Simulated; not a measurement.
SnC (CsCl type, Pm-3m) at seven volumes, plane-wave PAW PBEsol, scaled uniformly. One row is withheld.

```json
[
 {"V (Å³/atom)": "12.992", "P (GPa)": "12.28"},
 {"V (Å³/atom)": "13.421", "P (GPa)": "7.42"},
 {"V (Å³/atom)": "13.849", "P (GPa)": "3.51"},
 {"V (Å³/atom)": "14.277", "P (GPa)": "-0.01"},
 {"V (Å³/atom)": "14.705", "P (GPa)": "?"},
 {"V (Å³/atom)": "15.134", "P (GPa)": "-5.67"},
 {"V (Å³/atom)": "15.562", "P (GPa)": "-7.68"}
]
```

Problem. Fit the shown pressures and predict the withheld one.

Solution. P = (3/2)B₀(x^(7/2) − x^(5/2))[1 + (3/4)(B′ − 4)(x − 1)] with x = (V₀/V)^(2/3). Least squares on the six rows gives V₀ = 14.272 Å³/atom, B₀ = 107 GPa, B′ = 4.18. At V = 14.705, x = 0.9803 and P = -3.00 GPa. The run itself gave -3.11 GPa.

A made-up cell: these elements were put on the sites of a structure type; neither database checked (COD, Materials Project) lists it. Its standing as an ambient phase is unchecked. The PBEsol relaxation kept the symmetry of its start. At this level the phase is dynamically unstable (imaginary phonons). Scalar-relativistic: spin–orbit coupling is off unless named, which matters more the heavier the elements.

Potentials: the earlier of the program's two PAW sets. The files were generated under PBE; for other functionals the program regenerates the frozen cores, and for LDA and PBEsol the local potential too.
